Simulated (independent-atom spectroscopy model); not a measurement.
**Neutron scattering length density of Li₂MgGeO₄**

Material: Li₂MgGeO₄, density 3.394 g/cm³ (from a DFT-relaxed cell). Calculated from tabulated bound coherent scattering lengths (real part) and cross sections, with absorption scaled as 1/v; nuclear scattering only.

Input settings:

```yaml
task: "neutron"
elements: ["Li", "Mg", "Ge", "O"]
counts: [2, 1, 1, 4]
density: 3.394   # g/cm^3
wavelength: 1.798   # A
hydrogen: "none present"
```

Wavelength 1.798 Å.

| Item | Value |
| --- | --- |
| Scattering length density | 3.86 × 10⁻⁶ Å⁻² |
| Critical q | 0.0139 Å⁻¹ |
| Absorption coefficient | 1.68 cm⁻¹ |
| Incoherent coefficient | 0.0246 cm⁻¹ |
| N × coherent cross section (no crystal structure) | 0.349 cm⁻¹ |
| 1/e length, absorption and incoherent | 5.88 mm |
| X-ray scattering length density at Cu Kα (rₑNΣf₁, Henke) | 26.8 × 10⁻⁶ Å⁻² |
